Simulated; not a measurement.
## Polymorphs of ErB4

Level of theory: DFT PBE, scalar-relativistic, plane waves, PAW, and for the lanthanide a 4f-in-core norm-conserving potential. Settings: cutoff 770 eV, Γ-centred meshes spaced at most about 0.3 Å⁻¹, and about 0.25 Å⁻¹ or finer for metals (2π included), Gaussian smearing. No spin polarisation.

The zero of energy is the elements' standard structures at the same level; no fitted shifts are applied.

Temperature and zero-point effects are left out. Larger cells and other orderings weren't all tried, so the list isn't exhaustive. The k mesh leaves some 4 meV/atom of noise in the energy of each metallic cell.

Invented guesses were relaxed alike, and ends that match in structure were merged. ΔE counts from the first row. Coordination counts B atoms around Er (those within 1.25 times the shortest such distance or 1.15 times the sum of covalent radii, 1.27 where that leaves under three; a plus sign parts nearer from farther groups). The ends were matched against large subsets of the Crystallography Open Database and the Materials Project, so a missing match doesn't prove that a structure is unreported.

| # | reached from | type and space group | atoms | Å³/atom | coordination | ΔE (meV/atom) | gap on mesh (eV) | in databases |
| --- | --- | --- | --- | --- | --- | --- | --- | --- |
| 1 | a relaxed cell, shaken at random and relaxed again | Pmmm (No. 47) | 5 | 11.1 | Er 8+8 | 0 | 0.00 | no match |
| 2 | a relaxed cell, shaken at random and relaxed again | Cmmm (No. 65) | 5 | 11.3 | Er 16 | 6 | 0.00 | no match |
| 3 | random cell | P-6m2 (No. 187) | 5 | 11.4 | Er 12+6 | 51 | 0.00 | no match |
| 4 | random cell | P6_3/mmc (No. 194) | 10 | 11.5 | Er 12+6 | 63 | 0.00 | no match |
| 5 | random cell | P4/mmm (No. 123) | 5 | 11.1 | Er 16 | 78 | 0.00 | no match |
| 6 | random cell | I4/mmm (No. 139) | 5 | 8.9 | Er 16+2 | 183 | 0.00 | no match |

The first two are tied within the noise. The first: Space group Pmmm (No. 47), orthorhombic, a = 3.468 Å, b = 3.710 Å, c = 4.332 Å. Er has 8 B at 2.66 Å and 8 B at 2.92 Å; around B on a site of symmetry mm2 lie 1 B at 1.58 Å, 2 B at 1.68 Å and 4 Er at 2.66 Å; B on a site of symmetry m2m is surrounded by 2 B at 1.68 Å, 1 B at 1.80 Å, 1 B at 1.91 Å and 4 Er at 2.92 Å. Its energy over the elements is −0.26 eV/atom. Whether it is stable depends on the other phases of the system, which aren't compared here. The Crystallography Open Database (COD) lists this formula in space group No. 127, and no cell compared here matches those entries.

Space group Pmmm (No. 47). a = 3.468 Å, b = 3.710 Å, c = 4.332 Å, α = 90.00°, β = 90.00°, γ = 90.00°
| atom | site | symmetry | x | y | z |
| --- | --- | --- | --- | --- | --- |
| Er | 1a | mmm | 0.0000 | 0.0000 | 0.0000 |
| B | 2t | mm2 | 0.5000 | 0.5000 | 0.8177 |
| B | 2p | m2m | 0.5000 | 0.7577 | 0.5000 |

The second: Space group Cmmm (No. 65), orthorhombic, a = 3.806 Å, b = 8.425 Å, c = 3.516 Å. Er is surrounded by 8 B at 2.71 Å and 8 B at 2.90 Å; around B on a site of symmetry m2m lie 3 B at 1.61–1.62 Å and 4 Er at 2.71 Å; B on a site of symmetry 2/m is surrounded by 2 B at 1.61 Å, 2 B at 1.90 Å and 4 Er at 2.90 Å. Counting B atoms around Er, the first has Er 8+8 and the second has Er 16. The first and the second both hold B–B nets. Cells relaxed within their symmetry can be saddle points.

```cif
data_structure
_symmetry_space_group_name_H-M 'Cmmm'
_symmetry_Int_Tables_number 65
_cell_length_a 3.8063
_cell_length_b 8.4253
_cell_length_c 3.5157
_cell_angle_alpha 90.000
_cell_angle_beta 90.000
_cell_angle_gamma 90.000
_cell_volume 112.75
loop_
_atom_site_label
_atom_site_type_symbol
_atom_site_symmetry_multiplicity
_atom_site_Wyckoff_symbol
_atom_site_fract_x
_atom_site_fract_y
_atom_site_fract_z
_atom_site_occupancy
Er1 Er 2 c 0.50000 0.00000 0.50000 1
B1 B 4 i 0.50000 0.40401 0.00000 1
B2 B 4 e 0.75000 0.25000 0.00000 1
```

Some types were kept out of the candidates beforehand, so the set may lack a known form.

The lanthanide is trivalent by construction, without f bands, f moments or other valences. The reference runs of the other elements, and any phases without the lanthanide, used 420 eV, which shifts energies against them by under 10 meV/atom. The lanthanide's reference is the lowest of its hcp, dhcp and fcc cells.
